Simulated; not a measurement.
Crystals of one structure type (wurtzite) and one family of elements, relaxed and computed with an electronic-structure code at the r²SCAN level (PAW).

```csv
crystal,V (Å³/atom),"highest Γ mode, no LO–TO term (cm⁻¹)"
BN,5.89,1145
AlN,10.40,740
GaN,11.37,695
BP,11.67,?
BAs,13.66,708
GaAs,22.73,266
InP,25.77,332
```

**Question.** Fit a straight line to ln ω against ln V and predict the withheld value.

**Answer.** Least squares on the 6 shown rows: ln ω = -0.97 × ln V + (8.869), with a scatter of 16.4 %. For BP this gives 656. The run itself gave 815, a miss of 19.5 % of that.

Not the usual ambient phase: BN, wurtzite; BP, wurtzite; BAs, wurtzite; GaAs, wurtzite; InP, wurtzite. All cells were relaxed under the symmetry of their starts (and spin orders); stability against distortions was not tested throughout. Spin–orbit coupling is left out wherever it is not named.

Potentials: the earlier of the program's two PAW sets. The files were generated under PBE; for other functionals the program regenerates the frozen cores, and for LDA and PBEsol the local potential too.
